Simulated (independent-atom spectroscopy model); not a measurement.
Simulated for a thin foil from relativistic binary-encounter-Bethe cross sections with tabulated yields, Coster-Kronig feeding and branching; no absorption or detector response. Only a fixed set of main lines is modelled (Kα, Kβ; from Sc Lℓ, Lη, Lα, Lβ1-4,6,15, Lγ1-3; from Gd Mα and Mβ, which are rough), and Siegbahn partners within 80 eV are merged at their weighted mean. Lines under 0.5 % are left out. Conditions: 60 keV beam, spectrum up to 40 keV.

Task: Every element of the compound shows at least one peak. Which elements are present, and in what ratio?

```csv
energy (keV),relative intensity
0.615,9.8
0.628,2.6
0.705,91.8
0.718,26.2
0.792,5.2
1.740,100.0
1.836,2.8
6.400,96.7
7.058,13.0
```

In this model the signal per atom, relative to the largest, is 0.967 for the peak at 6.400, 1.00 for the peak at 1.740.

Result: FeSi. Assignments: 0.615 Fe Lℓ, 0.628 Fe Lη, 0.705 Fe Lα1,2, 0.718 Fe Lβ1, 0.792 Fe Lβ3,4, 1.740 Si Kα1,2, 1.836 Si Kβ1,3, 6.400 Fe Kα1,2, 7.058 Fe Kβ1,3. Intensity over signal per atom gives Fe 96.7/0.967 ≈ 100, Si 100.0/1.00 ≈ 100, in the ratio 1 : 1.
